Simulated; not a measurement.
CaHClO in space group P6_3mc (No. 186; Ca on 2b, H on 2a, Cl on 2b, O on 2a) at seven volumes, r²SCAN in a plane-wave PAW code, shape and atoms relaxed at each. One row is withheld.

| V (Å³/atom) | P (GPa) | gap on the k-mesh (eV) |
|---|---|---|
| 14.442 | ? | ? |
| 14.918 | 3.28 | 6.43 |
| 15.394 | 1.48 | 6.27 |
| 15.870 | 0.00 | 6.12 |
| 16.347 | -1.18 | 5.98 |
| 16.823 | -2.04 | 5.85 |
| 17.299 | -2.54 | 5.73 |

**Question.** Fit the shown pressures and predict the withheld one.

**Answer.** Third-order Birch–Murnaghan: P = (3/2)B₀(x^(7/2) − x^(5/2))[1 + (3/4)(B′ − 4)(x − 1)] with x = (V₀/V)^(2/3). Least squares on the six rows gives V₀ = 15.859 Å³/atom, B₀ = 42.62 GPa, B′ = 7.98. At V = 14.442, x = 1.0644 and P = 5.74 GPa. The run itself gave 5.43 GPa.

**Question.** Do the same for the gap.

**Answer.** A parabola in y = ln(V/V₀) gives E_g = 6.12 + (-4.8)y + (3)y² eV; at y = -0.0936 that is 6.60 eV. The run gave 6.60 eV.

The first step of the workflow began from a Materials Project structure, measured or hypothetical; the Crystallography Open Database copy checked does not list it. Its standing as an ambient phase is unchecked. The cell was relaxed with r²SCAN under the symmetry of its start; its stability against distortions is not shown here.

Potentials: the later of the program's two PAW sets.
